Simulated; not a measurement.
Sb$_{2}$Pd in space group Pa-3 (No. 205; Pd on 4a, Sb on 8c) at seven volumes, r²SCAN (plane waves, PAW), shape and atoms relaxed at each. One row is withheld.

```
V (Å³/atom)  P (GPa)
-----------  -------
21.057             ?
21.751          6.90
22.445          3.15
23.139         -0.01
23.834         -2.64
24.528         -4.82
25.222         -6.63
```

Q: Fit the shown pressures and predict the withheld one.

A: Third-order Birch–Murnaghan: P = (3/2)B₀(x^(7/2) − x^(5/2))[1 + (3/4)(B′ − 4)(x − 1)] with x = (V₀/V)^(2/3). Least squares on the six rows gives V₀ = 23.137 Å³/atom, B₀ = 95.61 GPa, B′ = 5.06. At V = 21.057, x = 1.0648 and P = 11.44 GPa. The run itself gave 11.46 GPa.

The workflow started from an entry of the Crystallography Open Database (COD). Its standing as an ambient phase is unchecked. The r²SCAN relaxation kept the symmetry of its start; its stability against distortions is not shown here. No spin polarisation was allowed. Scalar-relativistic: spin–orbit coupling is off unless named, which matters more the heavier the elements.

Potentials: the later of the program's two PAW sets.
